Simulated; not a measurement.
MoN (space group P6_3/mmc)

```yaml
crystal:
  lattice:
    - [2.81715, 0.00000, 0.00000]
    - [-1.40858, 2.43972, 0.00000]
    - [0.00000, 0.00000, 11.23205]
  atoms:
    - { symbol: Mo, position: [0.00000, 0.00000, 0.25000] }
    - { symbol: Mo, position: [0.00000, 0.00000, 0.75000] }
    - { symbol: Mo, position: [0.00000, 0.00000, 0.50000] }
    - { symbol: Mo, position: [0.00000, 0.00000, 0.00000] }
    - { symbol: N, position: [0.33333, 0.66667, 0.37106] }
    - { symbol: N, position: [0.66667, 0.33333, 0.62894] }
    - { symbol: N, position: [0.66667, 0.33333, 0.87106] }
    - { symbol: N, position: [0.33333, 0.66667, 0.12894] }
```

The slice is a (0001) plane (indices of the conventional cell) through the point (0.333, 0.667, 0.371) (fractional), spanned by u = [110] and v = [1 -1 0] in vectors of this cell: u (2.82 Å) and v (4.88 Å, at 90° to u). It covers one period; positions are fractions (u, v).

Calculation: LDA (plane waves to 420 eV, PAW, scalar-relativistic). k mesh 19×19×4. These are valence fields of a PAW run, semicore shells included where kept as valence: close to a nucleus they are smooth pseudo fields. MoN is run without spin polarisation. MoN was relaxed with its symmetry unable to fall. This structure of MoN comes from the Materials Project and wasn't matched to a measured cell, so whether it has been observed is unchecked; the measured ambient cells at hand have space group No. 186.

Question: Predict the map of the electrostatic potential energy of an electron, from the cell's mean on the slice.

Answer: 
| v \ u | 0.00 | 0.11 | 0.22 | 0.33 | 0.44 | 0.56 | 0.67 | 0.78 | 0.89 |
|---|---|---|---|---|---|---|---|---|---|
| 0.88 | x | x | x | 15.4 | 16.3 | 16.3 | 15.4 | x | x |
| 0.75 | 11.2 | 11.9 | 13.6 | 15.0 | 15.8 | 15.8 | 15.0 | 13.6 | 11.9 |
| 0.62 | 10.3 | 11.0 | 11.7 | x | x | x | x | 11.7 | 11.0 |
| 0.50 | 14.0 | 13.7 | x | x | x | x | x | x | 13.7 |
| 0.38 | 16.3 | 16.0 | 14.2 | x | x | x | x | 14.2 | 16.0 |
| 0.25 | 15.9 | 15.5 | 14.4 | 12.7 | 11.4 | 11.4 | 12.7 | 14.4 | 15.5 |
| 0.12 | x | x | x | 11.6 | 10.5 | 10.5 | 11.6 | x | x |
| 0.00 | x | x | x | 12.6 | 13.9 | 13.9 | 12.6 | x | x |

Values: electrostatic potential energy of an electron, from the cell's mean, in eV. Points within 0.9 Å of a nucleus are blanked (x), as the pseudised field means little there. The zero, the cell's mean, hangs on the PAW cores.
